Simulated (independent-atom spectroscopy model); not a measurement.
## X-ray reflectivity of Si / SiO₂

Calculated: specular X-ray reflectivity by Parratt recursion with Névot-Croce roughness and Henke factors; no beam divergence or background; θ is the grazing angle of incidence, not 2θ. Photon energy 8047.8 eV; layers from the top.

```
layer  density (g/cm³)  thickness (nm)  roughness of its top (nm)
   Si             2.09            16.5                        0.3
 SiO₂              2.2       substrate                       0.19
```

```
θ (°)  log₁₀ R
  0.1    -0.01
 0.15    -0.02
  0.2    -0.05
 0.25    -1.12
  0.3    -1.52
 0.35    -1.86
  0.4    -2.20
 0.45    -2.48
  0.5    -2.64
 0.55    -2.78
  0.6    -2.96
 0.65    -3.16
  0.7    -3.33
 0.75    -3.42
  0.8    -3.50
 0.85    -3.62
  0.9    -3.77
 0.95    -3.91
    1    -3.98
 1.05    -4.02
  1.1    -4.11
 1.15    -4.24
  1.2    -4.36
 1.25    -4.43
  1.3    -4.46
 1.35    -4.51
  1.4    -4.62
 1.45    -4.74
  1.5    -4.82
 1.55    -4.84
  1.6    -4.87
 1.65    -4.95
  1.7    -5.07
 1.75    -5.16
  1.8    -5.18
 1.85    -5.19
  1.9    -5.26
 1.95    -5.37
    2    -5.47
 2.05    -5.51
  2.1    -5.51
 2.15    -5.54
  2.2    -5.64
 2.25    -5.76
  2.3    -5.81
 2.35    -5.81
  2.4    -5.82
 2.45    -5.90
  2.5    -6.02
 2.55    -6.10
```

The reflectivity stays below one half from 0.25° on. Away from its ends the grid shows no minima deeper than 0.02 in log₁₀ R, and log₁₀ R is -6.1 at 2.55°.
